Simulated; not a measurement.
FeS2 (pyrite type, space group Pa-3)

```
CELL_PARAMETERS angstrom
      5.40399     0.00000     0.00000
      0.00000     5.40399     0.00000
      0.00000     0.00000     5.40399
ATOMIC_POSITIONS crystal
  Fe 0.00000 0.00000 0.00000
  Fe 0.50000 0.50000 0.00000
  Fe 0.00000 0.50000 0.50000
  Fe 0.50000 0.00000 0.50000
  S  0.38502 0.38502 0.38502
  S  0.88502 0.11498 0.61498
  S  0.61498 0.88502 0.11498
  S  0.11498 0.61498 0.88502
  S  0.61498 0.61498 0.61498
  S  0.11498 0.88502 0.38502
  S  0.38502 0.11498 0.88502
  S  0.88502 0.38502 0.11498
```

The slice is a {210} plane (indices of the conventional cell) through the point (0.000, 0.000, 0.000) (fractional), spanned by u = [100] and v = [021] in vectors of this cell: u (5.40 Å) and v (12.08 Å, at 90° to u). It covers one period; positions are fractions (u, v).

Method: r2SCAN (plane waves to 500 eV, PAW, scalar-relativistic). k mesh 5×5×5. Inside the PAW spheres the values are not all-electron values, and peaks at nuclei hang on which shells count as valence. FeS2 is run without spin polarisation. FeS2 was relaxed with its symmetry unable to fall. The PAW data are the program's earlier set.

Question: Predict the map of the electron localisation function (ELF) on the slice.

Answer: 
| v \ u | 0.00 | 0.18 | 0.36 | 0.55 | 0.73 | 0.91 |
|---|---|---|---|---|---|---|
| 0.92 | 0.17 | 0.47 | 0.06 | 0.43 | 0.45 | 0.18 |
| 0.83 | 0.79 | 0.41 | 0.28 | 0.42 | 0.25 | 0.45 |
| 0.75 | 0.68 | 0.77 | 0.12 | 0.82 | 0.62 | 0.21 |
| 0.67 | 0.33 | 0.08 | 0.06 | 0.06 | 0.09 | 0.56 |
| 0.58 | 0.78 | 0.04 | 0.19 | 0.20 | 0.86 | x |
| 0.50 | 0.82 | 0.77 | 0.20 | x | 0.51 | 0.75 |
| 0.42 | 0.78 | 0.52 | 0.30 | 0.16 | 0.10 | 0.47 |
| 0.33 | 0.33 | 0.42 | 0.05 | 0.06 | 0.05 | 0.18 |
| 0.25 | 0.68 | 0.16 | 0.85 | 0.44 | 0.37 | 0.86 |
| 0.17 | 0.79 | 0.05 | 0.53 | 0.21 | 0.76 | 0.32 |
| 0.08 | 0.17 | 0.20 | 0.52 | 0.18 | 0.12 | 0.43 |
| 0.00 | x | 0.16 | 0.72 | 0.80 | 0.76 | 0.47 |

Values: electron localisation function (ELF). Points within 0.4 Å of a nucleus are blanked (x), as the pseudised field means little there.
